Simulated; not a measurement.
NiO:
```
CELL_PARAMETERS angstrom
      1.48543     0.85761     4.81945
     -1.48543     0.85761     4.81945
      0.00000    -1.71522     4.81945
ATOMIC_POSITIONS crystal
  O  0.75000 0.75000 0.75000
  Ni 0.00000 0.00000 0.00000
  O  0.25000 0.25000 0.25000
  Ni 0.50000 0.50000 0.50000
```
The run is spin-polarised; directions of the spins, atom by atom: 0 ↑ 0 ↓.

Tensor components refer to the Cartesian frame of this cell.

### Question
Give the high-frequency dielectric tensor and the Born effective charge tensors of the independent atoms from DFPT, the unnamed program at the PBE level (PAW).

### Answer

ε∞:
```
16.7  0.00  0.00
0.00  16.7  0.00
0.00  0.00  17.1
```
Z* of atom 1 (O), rows: field, columns: displacement, in e:
```
-2.25   0.00   0.00
 0.00  -2.25   0.00
 0.00   0.00  -2.54
```
Z* of atom 2 (Ni), rows: field, columns: displacement, in e:
```
2.25  0.00  0.00
0.00  2.25  0.00
0.00  0.00  2.54
```

Static charges for comparison (Bader): O1 -1.13, Ni2 +1.13 e. Born charges measure polarisation by displacement and can exceed these by far.

Space group R-3m (nearly rock salt). The cell lies within 0.08 Å of space group Fm-3m (rock salt), so the lower symmetry may be a remainder of the relaxation or due to the spin order. The cell was relaxed with PBE under the symmetry of its start, as lowered by the spin order. Spin order of the final state: antiferromagnetic, chosen from 3 collinear starts compared on coarse meshes (ties went to the first, and starts can fall back to one state), not a proven ground state. Textbook magnetic order: antiferromagnetic. No Hubbard U is applied.

Potentials: the later of the program's two PAW sets.
